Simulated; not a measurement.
A starting guess for GaBi:

```yaml
crystal:
  lattice:
    - [3.88573, 0.00000, 0.00000]
    - [-1.94287, 3.36514, 0.00000]
    - [0.00000, 0.00000, 3.79228]
  atoms:
    - { symbol: Ga, position: [0.00000, 0.00000, 0.00000] }
    - { symbol: Bi, position: [0.66667, 0.33333, 0.50000] }
```

Problem. What pressure does plane-wave PAW PBE find here?

Solution. 6.0 GPa.

Problem. Cell and atoms are relaxed under the start's symmetry. What changes?

Solution. The volume grows by 16.2 % and the energy changes by -72 meV/atom; space group P-6m2. Structure at the end of this first relaxation, on a coarse k-mesh:
```yaml
crystal:
  lattice:
    - [4.33495, 0.00000, 0.00000]
    - [-2.16747, 3.75418, 0.00000]
    - [0.00000, 0.00000, 3.54036]
  atoms:
    - { symbol: Ga, position: [0.00000, 0.00000, 0.00000] }
    - { symbol: Bi, position: [0.66667, 0.33333, 0.50000] }
```

The cell is a constructed one: a structure type filled with these elements; neither database checked (COD, Materials Project) lists it. Its standing as an ambient phase is unchecked. The cell was relaxed with PBE under the symmetry of its start; whether a distortion lowers the energy is not shown. Spin–orbit coupling is left out wherever it is not named.

Potentials: the later of the program's two PAW sets.
